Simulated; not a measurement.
CoSi2:
```yaml
crystal:
  lattice:
    - [4.11912, 0.00000, 0.00000]
    - [-2.05956, 3.56726, 0.00000]
    - [0.00000, 0.00000, 2.47782]
  atoms:
    - { symbol: Co, position: [0.00000, 0.00000, 0.00000] }
    - { symbol: Si, position: [0.33333, 0.66667, 0.50000] }
    - { symbol: Si, position: [0.66667, 0.33333, 0.50000] }
```

Relaxed with PBEsol. Special points in fractions of this cell's reciprocal vectors: Γ (0.000, 0.000, 0.000); M (0.500, 0.000, 0.000); K (0.333, 0.333, 0.000); A (0.000, 0.000, 0.500); L (0.500, 0.000, 0.500); H (0.333, 0.333, 0.500).

Task: List the band energies nearest the Fermi level at these points for plane-wave PAW PBEsol.

Result: In eV from the Fermi level; about four levels below and three above (degenerate sets whole), none deeper than 8.9 eV; points with the same levels are listed once.

```
k                          below                above
-  -----------------------------  -------------------
Γ        -1.83 -1.83 -0.54 -0.54       0.43 0.43 3.53
M        -2.15 -0.64 -0.56 -0.04       4.51 5.38 5.56
K        -2.31 -2.31 -0.61 -0.61       1.91 2.20 2.20
A  -2.07 -2.07 -0.83 -0.83 -0.35  0.54 3.22 5.25 5.25
L        -4.36 -1.39 -1.37 -0.51       0.58 0.83 0.85
H        -1.01 -1.01 -0.81 -0.81  2.05 4.76 6.71 6.71
```

Space group P6/mmm. The cell is a constructed one: a structure type filled with these elements; neither database checked (COD, Materials Project) lists it. It is not the phase usual at ambient conditions (space group No. 225). Symmetry was held in the PBEsol relaxation. At this level the phase is dynamically unstable (imaginary phonons). The workflow began spin-polarised and lost its moments. The cell computed holds one magnetic atom, so no antiferromagnetic order was within reach.

Potentials: the earlier of the program's two PAW sets. The files were generated under PBE; for other functionals the program regenerates the frozen cores, and for LDA and PBEsol the local potential too.
